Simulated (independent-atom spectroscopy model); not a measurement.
X-ray reflectivity of ZnSe / LiF / BaTiO₃ / GaAs

Model calculation of the specular X-ray reflectivity by Parratt recursion with Névot-Croce roughness and Henke factors; no beam divergence or background; θ is the grazing angle of incidence, not 2θ. Photon energy 8047.8 eV; layers from the top.

```
 layer  density (g/cm³)  thickness (nm)  roughness of its top (nm)
  ZnSe             4.78            4.79                        0.8
   LiF             2.54            31.6                       0.78
BaTiO₃             5.57            6.61                       0.13
  GaAs             5.32       substrate                       0.36
```

```tsv
θ (°)	log₁₀ R
0.07	-0.01
0.09	-0.01
0.11	-0.01
0.13	-0.01
0.15	-0.02
0.17	-0.02
0.19	-0.03
0.21	-0.03
0.23	-0.06
0.25	-0.20
0.27	-0.10
0.29	-0.38
0.31	-0.48
0.33	-0.50
0.35	-0.72
0.37	-1.42
0.39	-1.92
0.41	-1.14
0.43	-1.02
0.45	-1.21
0.47	-1.79
0.49	-2.55
0.51	-1.72
0.53	-1.49
0.55	-1.57
0.57	-1.94
0.59	-2.81
0.61	-2.59
0.63	-2.10
0.65	-2.02
0.67	-2.18
0.69	-2.63
0.71	-3.58
0.73	-3.10
0.75	-2.68
0.77	-2.61
0.79	-2.77
0.81	-3.22
0.83	-4.59
0.85	-3.80
```

The reflectivity stays below one half from 0.29° on. Away from its ends the grid shows 6 minima deeper than 0.02 in log₁₀ R, and log₁₀ R is -3.8 at 0.85°.
